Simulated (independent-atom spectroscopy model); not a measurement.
YCu: photoelectron survey

Material: YCu, density 6.121 g/cm³ (from a DFT-relaxed cell). Simulated survey. Each area is atoms × Dirac-Hartree-Slater cross section × dipole angular factor (unpolarised light) × TPP-2M mean free path, with flat transmission and tabulated elemental binding energies, so there are no chemical shifts. The TPP-2M gap parameter is set to 0, which shortens the paths if the solid is an insulator. Listed are full shells bound by more than 14 eV, with kinetic energy above 150 eV and area above 1 % of the strongest (a doublet is listed only if both partners pass the cuts on binding and kinetic energy, and then whole if its stronger partner passes 1 %); Auger lines and the 2s levels of N, O and F are left out, and shallow levels are bands in real solids.

Conditions: photon energy 1486.7 eV, 54.7° between source and analyser.

```
binding energy (eV)  assignment  relative intensity
               23.1     Y 4p3/2                 7.4
               24.4     Y 4p1/2                 3.8
               43.8        Y 4s                 4.0
               75.1    Cu 3p3/2                19.7
               77.3    Cu 3p1/2                10.2
              122.5       Cu 3s                11.3
              155.8     Y 3d5/2                40.3
              157.7     Y 3d3/2                27.7
              298.8     Y 3p3/2                50.1
              310.6     Y 3p1/2                25.6
              392.0        Y 3s                19.9
              932.7    Cu 2p3/2               100.0
              952.3    Cu 2p1/2                50.3
             1096.7       Cu 2s                26.5
```

Problem. How do the shares of the listed intensity compare with the atomic fractions?

Solution. Cu: 54.9 % of the intensity, 50.0 % of the atoms; Y: 45.1 % of the intensity, 50.0 % of the atoms. Subshell cross sections and mean free paths differ from peak to peak.
